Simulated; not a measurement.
Vacancy on the Th site of ThIr2 in the MgCu2-type structure

Computed with an electronic-structure code (plane waves, PAW, 420 eV cutoff): PBE, scalar-relativistic, no spin polarisation, Γ-centred 3×3×3 mesh, 0.05 eV Gaussian smearing. The datasets are the program's generated set soft_2.

The start was a prototype's sites filled with these elements; the Crystallography Open Database holds the compound in this structure.

One Th atom is removed from a 2×2×1 supercell (24 sites) at the volume of the relaxed crystal; the cell stays neutral and its atoms are relaxed. The perfect supercell:

```
CELL_PARAMETERS angstrom
0.00000 7.70802 7.70802
7.70802 0.00000 7.70802
3.85401 3.85401 0.00000
ATOMIC_POSITIONS crystal
Th 0.37500 0.37500 0.75000
Th 0.25000 0.25000 0.50000
Ir 0.06250 0.06250 0.12500
Ir 0.31250 0.06250 0.12500
Ir 0.06250 0.31250 0.12500
Ir 0.06250 0.06250 0.62500
Th 0.37500 0.87500 0.75000
Th 0.25000 0.75000 0.50000
Ir 0.06250 0.56250 0.12500
Ir 0.31250 0.56250 0.12500
Ir 0.06250 0.81250 0.12500
Ir 0.06250 0.56250 0.62500
Th 0.87500 0.37500 0.75000
Th 0.75000 0.25000 0.50000
Ir 0.56250 0.06250 0.12500
Ir 0.81250 0.06250 0.12500
Ir 0.56250 0.31250 0.12500
Ir 0.56250 0.06250 0.62500
Th 0.87500 0.87500 0.75000
Th 0.75000 0.75000 0.50000
Ir 0.56250 0.56250 0.12500
Ir 0.81250 0.56250 0.12500
Ir 0.56250 0.81250 0.12500
Ir 0.56250 0.56250 0.62500
```

What does it cost to form the vacancy, with the atom put into elemental Th in its standard state?

2.06 eV. So small a cell and so coarse a mesh can leave errors of tenths of an eV, and no corrections are included. The vacancy's nearest images are 5.5 Å away.

The relaxed cell with the vacancy (pressure -1.7 GPa against 0.0 GPa without it; gap zero (metallic) against zero (metallic)):

```xyz
23
Lattice="0.0000 7.7080 7.7080 7.7080 0.0000 7.7080 3.8540 3.8540 0.0000" Properties=species:S:1:pos:R:3 pbc="T T T"
Th    5.8835    5.6785    5.7459
Th    3.5475    4.1605    3.5564
Ir    0.9837    0.9510    0.9171
Ir    0.9658    2.8882    2.9586
Ir    2.8942    0.9598    2.8808
Ir    2.9030    2.8703    0.9171
Th    7.7080    3.8540    8.0580
Ir    4.8338    0.9798    4.8341
Ir    4.8124    2.8956    6.7211
Ir    6.7496    0.9584    6.7211
Ir    6.7282    2.8742    4.8341
Th    5.7810    9.6350    9.7872
Th    3.8540    7.7080    7.7181
Ir    0.9332    4.7872    4.9180
Ir    0.9664    6.7416    6.7620
Ir    2.8876    4.8204    6.7620
Ir    2.9208    6.7748    4.9180
Th    9.5325    9.7376   13.4539
Th    8.0145    7.4015   11.2645
Ir    4.8050    4.8377    8.6251
Ir    4.8138    6.7482   10.5888
Ir    6.7422    4.8198   10.6666
Ir    6.7243    6.7570    8.6251
```

A hop into the vacancy was tried too, but its band gave no sound barrier (unconverged, held by symmetry or too near the vacancy's images), so it is left out.

Scalar-relativistic only: spin–orbit splittings of the heavy atoms' levels are missing. The k-mesh is coarse, so small energy differences aren't converged.

Time and hardware: 3 timed runs behind this (inputs of 23 to 24 atoms; 1 unconverged or failed) lasted 5.6 s to 29 min of wall time each, on 8 threads of AMD EPYC 7R43 (Zen 3). Of these: PBE single point (24 atoms), 5.6 s; PBE relaxation (23 atoms), 93 s. Launch command: `dft run input.yaml --threads 8 --pin off --max-ram 12288MiB --backend cpu --events-out ev --progress --plain --runs-dir out`. Each time covers all that its run computed. The hosts were shared with other jobs. The program was a development build.
